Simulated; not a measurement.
In LDA in a plane-wave PAW code, AlCl3 in the monoclinic phase (C2/m; Al on 4g, Cl on 4i, Cl on 8j) relaxes to a = 5.845 Å, b = 10.117 Å, c = 5.989 Å, β = 108.4°. Al has 6 nearest neighbours from 2.30 Å (octahedral); Cl on 4i has 2 nearest neighbours from 2.30 Å (bent); Cl on 8j has 2 nearest neighbours from 2.30 Å (bent). Its formation energy from the elements is -1560 meV/atom, with no fitted shifts.

The Kohn–Sham gap is 4.91 eV (indirect). The electron mass is 0.66, 0.84, 1.3 mₑ (principal values). The hole mass is 0.87, 1.4, 2.7 mₑ (principal values).

An equation-of-state fit gives a bulk modulus of 18.4 GPa. The elastic constants imply a Debye temperature near 270 K. Born charges are Al +2.85, Cl -0.95 e. The phonon dispersion is stable (no imaginary branch). Without the LO–TO term the highest mode at Γ lies at 453 cm⁻¹.

The first step of the workflow began from a Materials Project structure, measured or hypothetical; the Crystallography Open Database files this formula in space group No. 12, but the cells were not matched. Whether it is the stable phase at ambient conditions was not checked. The LDA relaxation kept the symmetry of its start. A crystal of weakly bound layers computed without a dispersion correction: the cell and the soft elastic constants depend strongly on that. The references are the lowest solids computed at this level, not always the standard phases (solids in place of the gases).

Potentials: the earlier of the program's two PAW sets. The files were generated under PBE; for other functionals the program regenerates the frozen cores, and for LDA and PBEsol the local potential too.
